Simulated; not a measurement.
Consider a crystal of BaNa4O3 in space group R-3m (No. 166), with Na on 6c and 6c; Ba on 3b; O on 6c and 3a. The cell of BaNa4O3 is invented: species swapped into a database cell of NaZn4As3, with Ba on the Na sites, Na on the Zn sites and O on the As sites.

These are results of an electronic-structure code, DFT PBE, scalar-relativistic, plane waves, PAW, not measurements. Cutoff 420 eV, Γ-centred mesh, Gaussian smearing, no spin polarisation.

Energies over the elements count from the elements' standard structures at the same level (O₂ as a molecule), with no fitted energy shifts.

Q: Predict the relaxed structure.

A:

Space group R-3m:H (No. 166). a = 3.951 Å, b = 3.951 Å, c = 28.945 Å, α = 90.00°, β = 90.00°, γ = 120.00°
| atom | site | symmetry | x | y | z |
| --- | --- | --- | --- | --- | --- |
| Na | 6c | 3m | 0.3333 | 0.6667 | 0.7498 |
| Na | 6c | 3m | 0.3333 | 0.6667 | 0.9719 |
| Ba | 3b | -3m | 0.6667 | 0.3333 | 0.8333 |
| O | 6c | 3m | 0.3333 | 0.6667 | 0.8876 |
| O | 3a | -3m | 0.0000 | 0.0000 | 0.0000 |

Around Na on its first site lie 4 O at 2.41–2.43 Å, 3 Na at 2.78 Å and 3 Ba at 3.32 Å; Na on its second site is surrounded by 4 O at 2.42–2.44 Å and 6 Na at 2.78–2.80 Å; Ba is surrounded by 6 O at 2.77 Å and 6 Na at 3.32 Å; O on a site of symmetry 3m has 4 Na at 2.43–2.44 Å and 3 Ba at 2.77 Å; 1 more site not described. Another local minimum with the same sites may exist.

Q: And its energy and gap?

A: The energy over the elements is −1.528 eV/atom and the gap on the 12×12×12 mesh of the 8-atom cell is 2.32 eV. It lies below the elements, which doesn't yet make it stable against other compounds or structures.

The last run used Gaussian smearing of 0.02 eV. Kohn–Sham gaps at this level usually fall short of measured ones. A later test with randomly moved atoms came back to the same energy, though modes that don't fit the test's cell weren't probed.

Cost: of two of the runs behind this (PBE cell relaxation; inputs of 8 atoms), the shorter needed 29 s of wall time and the longer 14 min, on one thread of Arm Neoverse N1. Launch command: `dft run input.yaml --threads 1 --pin off --max-ram 2560MiB --backend cpu --events-out ev --progress --plain --runs-dir out`. The hosts were shared with other jobs. The program was a development build.
